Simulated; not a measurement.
Au:
```
CELL_PARAMETERS angstrom
      2.74089     0.00000     0.00000
     -1.37044     2.37368     0.00000
      0.00000     0.00000    26.00000
ATOMIC_POSITIONS crystal
  Au 0.00000 0.00000 0.50000
```
Free-standing layer in the xy plane with vacuum along z and no interaction between images.

Relaxed with PBE. Special points in fractions of this cell's reciprocal vectors: Γ (0.000, 0.000, 0.000); M (0.500, 0.000, 0.000); K (0.333, 0.333, 0.000).

Task: List the band energies nearest the Fermi level at these points for DFT-PBE with PAW potentials.

Result: In eV from the Fermi level; about four levels below and three above (degenerate sets whole), none deeper than 8.9 eV; … stands for higher levels left out; points with the same levels are listed once.

```tsv
k	below	above
Γ	-3.71 -3.71 -3.06 -1.44 -1.44	1.34 …
M	-4.27 -2.04 -2.00 -0.47	2.12 5.26 …
K	-3.74 -3.74 -3.43 -3.43 -2.03	5.27 …
```

Space group P6/mmm (flat triangular-type). The layer was typed in or built on a layer type; whether it exists free-standing was not checked. It is flat by the symmetry kept. Symmetry was held in the PBE relaxation; whether a distortion lowers the energy is not shown. Spin–orbit coupling is left out wherever it is not named.

Potentials: the later of the program's two PAW sets.
